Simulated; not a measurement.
## Hf structure problem

A model phase of Hf is cubic.

Simulated powder pattern, Cu Kα, λ = 1.54184 Å (kinematic, ideal powder, no thermal factors, no anomalous dispersion; the 18 strongest lines at most, above 1 %, up to 2θ = 90°):

```tsv
2θ (°)	I/Imax (%)
23.57	100
38.96	85
46.04	53
56.27	15
61.85	23
70.56	31
75.56	17
83.66	9.9
88.45	18
```

Task: What lattice and cell parameters give these lines?

Result: With 1/d² = (h² + k² + l²)/a², the values of sin²θ stand in the ratios 3 : 8 : 11 : 16 : 19 : 24 : 27 : 32 : 35. Centring F, a = 6.539 Å, b = 6.539 Å, c = 6.539 Å, α = 90.00°, β = 90.00°, γ = 90.00°. Lines: 23.57° (111), 38.96° (220), 46.04° (311), 56.27° (400), 61.85° (331), 70.56° (422), 75.56° (511)+(333), 83.66° (440), 88.45° (531). The structure behind the pattern has space group Fd-3m, origin choice 1 (No. 227); the lines alone need not fix it.

Relaxed structure: PBE, not spin-polarised, no dispersion term. These elements were put into this structure type; it need not be a real phase. (spglib and pymatgen; tolerance 0.01 Å.)
